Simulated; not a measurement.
In₂Pt:
```xyz
3
Lattice="0.0000 3.2392 3.2392 3.2392 0.0000 3.2392 3.2392 3.2392 0.0000" Properties=species:S:1:pos:R:3 pbc="T T T"
In     1.6196     1.6196     1.6196
In     4.8588     4.8588     4.8588
Pt     0.0000     0.0000     0.0000
```

Relaxed with PBE. Special points in fractions of this cell's reciprocal vectors: Γ (0.000, 0.000, 0.000); X (0.500, 0.000, 0.500); U (0.625, 0.250, 0.625); K (0.375, 0.375, 0.750); L (0.500, 0.500, 0.500); W (0.500, 0.250, 0.750).

Question: List the band energies nearest the Fermi level at these points for the unnamed program at the PBE level (PAW).

Answer: In eV from the Fermi level; about four levels below and three above (degenerate sets whole), none deeper than 8.9 eV; points with the same levels are listed once.

| k | below | above |
|---|---|---|
| Γ | -3.96 -3.96 -3.96 -2.68 -2.68 | 0.76 4.27 4.27 4.27 |
| X | -2.69 -2.44 -1.38 -1.38 | 1.33 3.48 9.75 9.75 |
| U | -2.94 -2.49 -1.81 -0.46 | 2.28 5.31 7.32 |
| L | -3.57 -3.57 -2.86 -2.67 -2.67 | 1.47 1.47 3.11 |
| W | -2.61 -2.37 -2.37 -0.93 | 4.53 4.53 6.04 |

Space group Fm-3m (fluorite or antifluorite type). The workflow started from a Materials Project entry (that database holds measured and hypothetical structures alike); the Crystallography Open Database files this formula in space group No. 225, but the cells were not matched. Whether it is the stable phase at ambient conditions was not checked. The cell was relaxed with PBE under the symmetry of its start; whether a distortion lowers the energy is not shown. The run is not spin-polarised. Spin–orbit coupling is left out wherever it is not named.

Potentials: the later of the program's two PAW sets.
